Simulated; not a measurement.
Mg2TeSe:
```
Mg2TeSe
1.0
    2.16096     1.24763     7.08037
   -2.16096     1.24763     7.08037
    0.00000    -2.49527     7.08037
Mg Te Se
2 1 1
Direct
  0.00620   0.00620   0.00620
  0.49347   0.49347   0.49347
  0.87663   0.87663   0.87663
  0.37373   0.37373   0.37373
```

Relaxed with LDA. Special points in fractions of this cell's reciprocal vectors: Γ (0.000, 0.000, 0.000); T (0.500, 0.500, 0.500); H2 (0.813, 0.187, 0.500); H0 (0.500, -0.187, 0.187); L (0.500, 0.000, 0.000); S0 (0.344, -0.344, 0.000); S2 (0.656, 0.000, 0.344); F (0.500, 0.000, 0.500).

Q: List the band energies nearest the valence-band maximum at these points for plane-wave PAW LDA.

A: In eV from the valence-band maximum; about four levels below and three above (degenerate sets whole), none deeper than 8.9 eV; points with the same levels are listed once.

```tsv
k	below	above
Γ	-1.30 -1.30 -0.52 0.00 0.00	1.66 3.54 5.66 5.66
T	-1.27 -1.27 -0.06 -0.06	2.81 3.89 5.50
H2	-2.69 -2.18 -1.52 -1.21	3.59 3.76 5.25
L	-2.24 -1.82 -1.80 -0.84	3.34 3.72 4.95
S0	-2.80 -2.18 -1.55 -1.22	3.46 4.27 4.92
F	-1.90 -1.74 -0.86 -0.64	2.36 3.18 3.60
```

Space group R3m. The first step of the workflow began from a Materials Project structure, measured or hypothetical; the Crystallography Open Database copy checked does not list it. Whether it is the stable phase at ambient conditions was not checked. The LDA relaxation kept the symmetry of its start; of distortions, only those at the zone centre were tested. Spin–orbit coupling is left out wherever it is not named.

Potentials: the later of the program's two PAW sets.
